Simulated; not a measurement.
A relaxation computed with an electronic-structure code, from input to last step.

```yaml
crystal:
  lattice:
    - [3.6724955, -3.74612093, 0.0]
    - [3.6724955, 3.74612093, 0.0]
    - [0.0, 0.0, 12.24747926]
  atoms:
    - { symbol: Zn, position: [0.72312263, 0.27687737, 0.9944784] }
    - { symbol: Zn, position: [0.27687737, 0.72312263, 0.9944784] }
    - { symbol: Zn, position: [0.5, 0.0, 0.83305254] }
    - { symbol: Zn, position: [0.0, 0.5, 0.16687847] }
    - { symbol: Zn, position: [0.5, 0.0, 0.16687847] }
    - { symbol: Zn, position: [0.0, 0.5, 0.83305254] }
    - { symbol: Zn, position: [0.0, 0.0, 0.8340986] }
    - { symbol: Zn, position: [0.0, 0.0, 0.17057821] }
    - { symbol: Zn, position: [0.72347386, 0.72347386, 0.3330506] }
    - { symbol: Zn, position: [0.27652614, 0.27652614, 0.3330506] }
    - { symbol: Zn, position: [0.28204034, 0.28204034, 0.66962564] }
    - { symbol: Zn, position: [0.71795966, 0.71795966, 0.66962564] }
    - { symbol: Zn, position: [0.0, 0.0, 0.49759442] }
    - { symbol: Zn, position: [0.5, 0.0, 0.49983825] }
    - { symbol: Zn, position: [0.0, 0.5, 0.49983825] }
    - { symbol: Zn, position: [0.5, 0.5, 0.16407636] }
    - { symbol: Pd, position: [0.78670475, 0.21329525, 0.66184328] }
    - { symbol: Pd, position: [0.21329525, 0.78670475, 0.66184328] }
    - { symbol: Pd, position: [0.77550619, 0.22449381, 0.33409384] }
    - { symbol: Pd, position: [0.22449381, 0.77550619, 0.33409384] }
    - { symbol: Pd, position: [0.5, 0.5, 0.50190606] }
    - { symbol: Pd, position: [0.5, 0.5, 0.83178902] }
    - { symbol: Pd, position: [0.77963423, 0.77963423, 0.00711613] }
    - { symbol: Pd, position: [0.22036577, 0.22036577, 0.00711613] }
basis:
  ecutwfc: 420
kpoints:
  mp_grid: { grid: [4, 4, 2] }
hamiltonian:
  xc: pbe
scf:
  occupations: { method: gaussian, width: 0.1 }
  lower_state_search: "off"
output:
  forces: true
  stress: true
  eigenvalues: true
relax:
  adjacent_minimum: "off"
  f_tol: 0.04
  max_steps: 70
  cell: { stress_tol: 0.4 }
```

```bash
dft run input.yaml --threads 8 --pin off --max-ram 20480MiB --backend cpu --events-out ev --progress --plain --runs-dir out
```

Computed with DFT PBE, scalar-relativistic, plane waves, PAW.

Of 4 frames 4 are shown, positions in Å and forces in eV/Å; the SCF threshold varies from step to step. Steps run on the plane waves of an earlier cell, with a Pulay correction in the pressure. The basis is chosen afresh for the last frame, the zero of the energies, and at times for earlier ones too; energy and pressure step there, also at an unchanged geometry.

```xyz
24
Lattice="3.6725 -3.7461 0.0000 3.6725 3.7461 0.0000 0.0000 0.0000 12.2475" Properties=species:S:1:pos:R:3:forces:R:3 pbc="T T T" step=1 free_energy_over_end_meV_per_atom=7.11 pressure_GPa=4.53
Zn    3.6725   -1.6717   12.1799    0.0000    0.0172   -0.0303
Zn    3.6725    1.6717   12.1799    0.0000   -0.0172   -0.0303
Zn    1.8362   -1.8731   10.2028    0.0000    0.0000   -0.0194
Zn    1.8362    1.8731    2.0438    0.0000    0.0000    0.0026
Zn    1.8362   -1.8731    2.0438    0.0000    0.0000    0.0026
Zn    1.8362    1.8731   10.2028    0.0000    0.0000   -0.0194
Zn    0.0000    0.0000   10.2156    0.0000    0.0000   -0.0011
Zn    0.0000    0.0000    2.0892    0.0000    0.0000    0.0325
Zn    5.3139    0.0000    4.0790   -0.0177    0.0000    0.0177
Zn    2.0311    0.0000    4.0790    0.0177    0.0000    0.0177
Zn    2.0716    0.0000    8.2012   -0.0125    0.0000    0.0129
Zn    5.2734    0.0000    8.2012    0.0125    0.0000    0.0129
Zn    0.0000    0.0000    6.0943    0.0000    0.0000   -0.0197
Zn    1.8362   -1.8731    6.1218    0.0000    0.0000    0.0218
Zn    1.8362    1.8731    6.1218    0.0000    0.0000    0.0218
Zn    3.6725    0.0000    2.0095    0.0000    0.0000   -0.0183
Pd    3.6725   -2.1481    8.1059    0.0000   -0.0090    0.0097
Pd    3.6725    2.1481    8.1059    0.0000    0.0090    0.0097
Pd    3.6725   -2.0642    4.0918    0.0000    0.0441   -0.0072
Pd    3.6725    2.0642    4.0918    0.0000   -0.0441   -0.0072
Pd    3.6725    0.0000    6.1471    0.0000    0.0000    0.0031
Pd    3.6725    0.0000   10.1873    0.0000    0.0000    0.0273
Pd    5.7264    0.0000    0.0872   -0.0155    0.0000   -0.0196
Pd    1.6186    0.0000    0.0872    0.0155    0.0000   -0.0196
24
Lattice="3.7215 -3.7914 0.0000 3.7215 3.7914 0.0000 0.0000 0.0000 12.3718" Properties=species:S:1:pos:R:3:forces:R:3 pbc="T T T" step=2 free_energy_over_end_meV_per_atom=0.54 pressure_GPa=-0.08
Zn    3.7215   -1.6841   12.2942    0.0000    0.0082   -0.0343
Zn    3.7215    1.6841   12.2942    0.0000   -0.0082   -0.0343
Zn    1.8607   -1.8957   10.3027    0.0000    0.0000   -0.0185
Zn    1.8607    1.8957    2.0648    0.0000    0.0000   -0.0032
Zn    1.8607   -1.8957    2.0648    0.0000    0.0000   -0.0032
Zn    1.8607    1.8957   10.3027    0.0000    0.0000   -0.0185
Zn    0.0000    0.0000   10.3192    0.0000    0.0000    0.0076
Zn    0.0000    0.0000    2.1151    0.0000    0.0000    0.0167
Zn    5.3783    0.0000    4.1235   -0.0125    0.0000    0.0523
Zn    2.0647    0.0000    4.1235    0.0125    0.0000    0.0523
Zn    2.1043    0.0000    8.2881    0.0203    0.0000   -0.0095
Zn    5.3387    0.0000    8.2881   -0.0203    0.0000   -0.0095
Zn    0.0000    0.0000    6.1533    0.0000    0.0000   -0.0221
Zn    1.8607   -1.8957    6.1877    0.0000    0.0000    0.0172
Zn    1.8607    1.8957    6.1877    0.0000    0.0000    0.0172
Zn    3.7215    0.0000    2.0264    0.0000    0.0000   -0.0205
Pd    3.7215   -2.1861    8.1849    0.0000    0.0260    0.0101
Pd    3.7215    2.1861    8.1849    0.0000   -0.0260    0.0101
Pd    3.7215   -2.0920    4.1347    0.0000    0.0285    0.0077
Pd    3.7215    2.0920    4.1347    0.0000   -0.0285    0.0077
Pd    3.7215    0.0000    6.2152    0.0000    0.0000   -0.0086
Pd    3.7215    0.0000   10.2871    0.0000    0.0000    0.0217
Pd    5.8105    0.0000    0.0918   -0.0193    0.0000   -0.0191
Pd    1.6325    0.0000    0.0918    0.0193    0.0000   -0.0191
24
Lattice="3.7285 -3.7936 0.0000 3.7285 3.7936 0.0000 0.0000 0.0000 12.3351" Properties=species:S:1:pos:R:3:forces:R:3 pbc="T T T" step=3 free_energy_over_end_meV_per_atom=0.36 pressure_GPa=-0.02
Zn    3.7285   -1.6874   12.2531    0.0000   -0.0040   -0.0163
Zn    3.7285    1.6874   12.2531    0.0000    0.0040   -0.0163
Zn    1.8643   -1.8968   10.2681    0.0000    0.0000   -0.0082
Zn    1.8643    1.8968    2.0585    0.0000    0.0000   -0.0014
Zn    1.8643   -1.8968    2.0585    0.0000    0.0000   -0.0014
Zn    1.8643    1.8968   10.2681    0.0000    0.0000   -0.0082
Zn    0.0000    0.0000   10.2880    0.0000    0.0000    0.0078
Zn    0.0000    0.0000    2.1094    0.0000    0.0000    0.0092
Zn    5.3906    0.0000    4.1179    0.0031    0.0000    0.0253
Zn    2.0664    0.0000    4.1179   -0.0031    0.0000    0.0253
Zn    2.1060    0.0000    8.2621    0.0041    0.0000   -0.0047
Zn    5.3510    0.0000    8.2621   -0.0041    0.0000   -0.0047
Zn    0.0000    0.0000    6.1352    0.0000    0.0000   -0.0168
Zn    1.8643   -1.8968    6.1734    0.0000    0.0000    0.0080
Zn    1.8643    1.8968    6.1734    0.0000    0.0000    0.0080
Zn    3.7285    0.0000    2.0195    0.0000    0.0000   -0.0092
Pd    3.7285   -2.1833    8.1622    0.0000    0.0000    0.0039
Pd    3.7285    2.1833    8.1622    0.0000    0.0000    0.0039
Pd    3.7285   -2.0884    4.1248    0.0000    0.0146   -0.0066
Pd    3.7285    2.0884    4.1248    0.0000   -0.0146   -0.0066
Pd    3.7285    0.0000    6.1981    0.0000    0.0000   -0.0035
Pd    3.7285    0.0000   10.2551    0.0000    0.0000    0.0096
Pd    5.8177    0.0000    0.0877   -0.0066    0.0000    0.0014
Pd    1.6393    0.0000    0.0877    0.0066    0.0000    0.0014
24
Lattice="3.7285 -3.7936 0.0000 3.7285 3.7936 0.0000 0.0000 0.0000 12.3351" Properties=species:S:1:pos:R:3:forces:R:3 pbc="T T T" step=4 free_energy_over_end_meV_per_atom=0.00 pressure_GPa=-0.03
Zn    3.7285   -1.6874   12.2531    0.0000   -0.0041   -0.0163
Zn    3.7285    1.6874   12.2531    0.0000    0.0041   -0.0163
Zn    1.8643   -1.8968   10.2681    0.0000    0.0000   -0.0082
Zn    1.8643    1.8968    2.0585    0.0000    0.0000   -0.0015
Zn    1.8643   -1.8968    2.0585    0.0000    0.0000   -0.0015
Zn    1.8643    1.8968   10.2681    0.0000    0.0000   -0.0082
Zn    0.0000    0.0000   10.2880    0.0000    0.0000    0.0077
Zn    0.0000    0.0000    2.1094    0.0000    0.0000    0.0090
Zn    5.3906    0.0000    4.1179    0.0031    0.0000    0.0254
Zn    2.0664    0.0000    4.1179   -0.0031    0.0000    0.0254
Zn    2.1060    0.0000    8.2621    0.0041    0.0000   -0.0047
Zn    5.3510    0.0000    8.2621   -0.0041    0.0000   -0.0047
Zn    0.0000    0.0000    6.1352    0.0000    0.0000   -0.0166
Zn    1.8643   -1.8968    6.1734    0.0000    0.0000    0.0080
Zn    1.8643    1.8968    6.1734    0.0000    0.0000    0.0080
Zn    3.7285    0.0000    2.0195    0.0000    0.0000   -0.0091
Pd    3.7285   -2.1833    8.1622    0.0000   -0.0002    0.0038
Pd    3.7285    2.1833    8.1622    0.0000    0.0002    0.0038
Pd    3.7285   -2.0884    4.1248    0.0000    0.0144   -0.0066
Pd    3.7285    2.0884    4.1248    0.0000   -0.0144   -0.0066
Pd    3.7285    0.0000    6.1981    0.0000    0.0000   -0.0035
Pd    3.7285    0.0000   10.2551    0.0000    0.0000    0.0096
Pd    5.8177    0.0000    0.0877   -0.0064    0.0000    0.0015
Pd    1.6393    0.0000    0.0877    0.0064    0.0000    0.0015
```

It took 82 s on 8 threads of Arm Neoverse V1, on a shared host, peak memory 3 GiB.

The k mesh is coarse.